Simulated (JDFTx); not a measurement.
LiPb(100) slab cut from bulk LiPb (space group Pm-3m, indices of the conventional cell, lattice of the Materials Project entry mp-2314, not re-optimised): 3 atoms in 3 planes, a 1x1 cell of 12.43 Å² (|a| = 3.526, |b| = 3.526 Å), 3.5 Å between the outermost planes, Pb outermost, slab composition LiPb2, cell height 19.5 Å, 6×6×1 k mesh, Fermi smearing 0.01 Ha, no spin polarisation. Whether this polymorph is the ambient one wasn't checked.

Profiles through the double layer of this slab, charged, in CANDLE, water, 1 M NaCl; PBE, GBRV ultrasoft potentials, plane waves to 20/100 Ha, JDFTx (a modified build). z is the height above the outermost atoms, φ the plane-averaged electrostatic potential energy of an electron (zero in the bulk liquid), ρ_b the bound charge of solvent and ions, s the cavity shape function (0 in the solid, 1 in the liquid).

```
z (Å)  n (e/Å³)     s  φ (eV)  ρ_b (10⁻³ e/Å³)
-----  --------  ----  ------  ---------------
0.82     0.2132  0.00  -2.309            -0.02
1.28     0.0569  0.00  -1.612            -0.77
1.75     0.0156  0.00  -0.552            -6.27
2.21     0.0042  0.06  -0.109            -4.97
2.67     0.0011  0.28  -0.052             0.04
3.14     0.0003  0.58  -0.038             0.16
3.60     0.0001  0.85  -0.031             0.03
4.07     0.0000  0.99  -0.026             0.00
4.53     0.0000  1.00  -0.022            -0.01
5.00     0.0000  1.00  -0.019            -0.01
5.46     0.0000  1.00  -0.017            -0.01
5.92     0.0000  1.00  -0.014            -0.01
6.39     0.0000  1.00  -0.012            -0.01
6.85     0.0000  1.00  -0.010            -0.01
7.32     0.0000  1.00  -0.009            -0.01
7.78     0.0000  1.00  -0.008             0.00
```

### Question
Is the electrode positively or negatively charged, and roughly by how much?

### Answer
Positively: σ = 8.8 μC/cm² per face. The liquid's bound charge is of the opposite sign overall, and far from the surface φ decays with the screening length (3.0 Å).
